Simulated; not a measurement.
input.yaml

```yaml
crystal:
  lattice:
    - [-1.6295, 1.8895, 6.1195]
    - [1.6295, -1.8895, 6.1195]
    - [1.6295, 1.8895, -6.1195]
  atoms:
    - { symbol: Ca, position: [0.85, 0.35, 0.5] }
    - { symbol: Ca, position: [0.15, 0.65, 0.5] }
    - { symbol: Cu, position: [0.5, 0.0, 0.5], spin: 1.0 }
    - { symbol: O, position: [0.66, 0.16, 0.5] }
    - { symbol: O, position: [0.34, 0.84, 0.5] }
    - { symbol: O, position: [0.0, 0.0, 0.0] }
basis:
  ecutwfc: 420
kpoints:
  mp_grid: { grid: [8, 8, 8] }
hamiltonian:
  xc: pbe
scf:
  occupations: { method: gaussian, width: 0.1 }
  lower_state_search: "off"
output:
  forces: true
  stress: true
  eigenvalues: true
  populations: true
magnetization:
  spin_polarized: true
```

It can be run as
```bash
dft run input.yaml --threads 1 --pin off --backend cpu --events-out ev --progress --plain --runs-dir out  # memory cap (--max-ram) not shown
```

Method: DFT PBE, scalar-relativistic, plane waves, PAW.

Part of what the program printed, abridged (final results; tables in files aren't shown):

```
SCF 1 converged in 20 iterations: F = -11966.759622 eV  dr2 = 1.81e-11
SCF converged after 20 iterations
Magnetization: 0.1315 μB (28.5658 up, 28.4342 down)
Absolute magnetization: 0.1440 μB (∫|ρ↑−ρ↓|, with the PAW one-centre terms)
Spin contamination: 0.0001 ħ² per cell (⟨S²⟩ above its minimum at these occupations)
Per-site moments (μB) at R_I (Å): [(0.00030428, 0.95923162), (0.00030428, 0.95923162), (0.07641651, 0.77941874), (0.01451392, 0.807774), (0.01451392, 0.807774), (0.02219722, 0.77941874)]
Free energy (F): -11966.759622 eV
Harris-Foulkes:  -11966.759622 eV  (|F-HF|=1.27e-11)
Internal energy: -11966.752495 eV  (E = F + TS)
E sigma→0 (E₀):  -11966.756058 eV
Entropy (-TS):   -0.007128 eV (-1.188 meV/atom)
Fermi energy:    10.434211 eV
--- Per-component energies (eV) ---
  E_band       = -659.996045
  E_kinetic    = 1383.807982
  E_local      = -7794.065600  (includes V_loc(G=0)·N_el)
  E_nonlocal   = 658.970082
  E_hartree    = 3258.305208
  E_xc         = -589.023330
  E_vxc        = -745.288262  (∫ρ·V_xc dr)
  E_paw        = -3849.567960  (= ΣΔE_a)
  E_vpaw       = -680.037863  (= ΣTr[D̂ρ^β])
  E_aug_tail   = 0.007559  (compensation charges beyond the density's cutoff)
  E_ewald      = -5035.186435
  E_smearing   = -0.007128  (= −TS)
--- Forces (eV/Å), atoms counted from 1 ---
  atom   1  Ca     0.00000000     0.00000000     0.12289753
  atom   2  Ca     0.00000000     0.00000000    -0.12289753
  atom   3  Cu     0.00000000     0.00000000     0.00000000
  atom   4  O      0.00000000     0.00000000     0.16220964
  atom   5  O      0.00000000     0.00000000    -0.16220964
  atom   6  O      0.00000000     0.00000000     0.00000000
--- Stress (GPa, compression-positive) ---
        1.798952       0.000000       0.000000
        0.000000       3.270238       0.000000
        0.000000       0.000000       1.029062
  P = ⅓ Tr σ = 2.0328 GPa (20.328 kbar)
--- Band table (eV; the first three rows and the last of 190) ---
  k-point 0 ↑: bands = ["-102.7579", "-60.2588", "-60.1948", "-59.9254", "-29.1950", "-29.1382", "-10.7773", "-10.2282", "-10.2069", "-10.1235", "-10.0622", "-10.0055", "-8.2183", "-6.9587", "-6.7581", "5.0791", "5.4566", "5.9337", "6.4794", "6.7625", "6.8806", "7.1876", "7.3488", "8.1567", "8.3821", "8.4178", "8.5343", "8.7808", "8.8475", "12.2483", "13.4788", "13.8896", "15.3755", "15.6217", "16.1264"]
  k-point 1 ↑: bands = ["-102.7578", "-60.2587", "-60.1948", "-59.9257", "-29.1824", "-29.1328", "-10.7250", "-10.3627", "-10.2387", "-10.1903", "-10.1094", "-10.0778", "-8.0135", "-6.8226", "-6.7195", "4.8765", "5.2114", "5.5678", "6.4099", "6.6569", "6.7473", "6.9828", "7.6203", "7.9816", "8.1797", "8.3447", "8.3526", "8.6421", "9.3809", "12.7902", "14.0101", "14.4991", "15.4025", "15.9617", "16.2472"]
  k-point 2 ↑: bands = ["-102.7578", "-60.2588", "-60.1948", "-59.9265", "-29.1520", "-29.1202", "-10.6091", "-10.4919", "-10.4722", "-10.2953", "-10.1735", "-10.0901", "-7.7146", "-6.7131", "-6.6740", "4.1683", "5.1761", "5.1984", "5.7944", "6.3743", "6.8956", "6.8987", "7.2721", "8.0134", "8.0410", "8.3508", "8.4004", "8.5890", "10.2478", "13.4984", "14.8156", "15.3571", "15.6545", "15.9137", "16.5642"]
  k-point 94 ↓: bands = ["-102.6546", "-60.1272", "-60.0654", "-59.8863", "-29.1863", "-29.1463", "-10.6154", "-10.4623", "-10.2380", "-10.1136", "-10.0768", "-9.9902", "-7.7585", "-7.0527", "-6.9681", "5.4576", "5.5351", "6.0628", "6.5557", "6.8158", "6.9432", "7.2547", "7.3694", "7.4034", "7.9232", "8.2148", "8.8335", "9.0963", "9.1293", "12.6970", "14.1856", "14.5227", "14.7171", "15.2105", "15.8238"]
--- Löwdin populations: 6 sites ---
  site symbol q [e]    m [muB]
     0     Ca      8.3445    -0.0001
     1     Ca      8.3445    -0.0001
     2     Cu     18.0611     0.0652
     3      O      7.1964     0.0184
     4      O      7.1964     0.0184
     5      O      7.1223     0.0291
  spilling = 0.012893 (of n_electrons = 57.000000)
```

The run converged.

The k mesh is coarse.

A run of the PBE single point behind this (6 atoms in its input) needed 39 s of wall time on one thread of Intel Xeon 6975P-C (Granite Rapids), with a peak memory of 0.62 GiB. The host was shared, so the time is rough. The program was a development build.
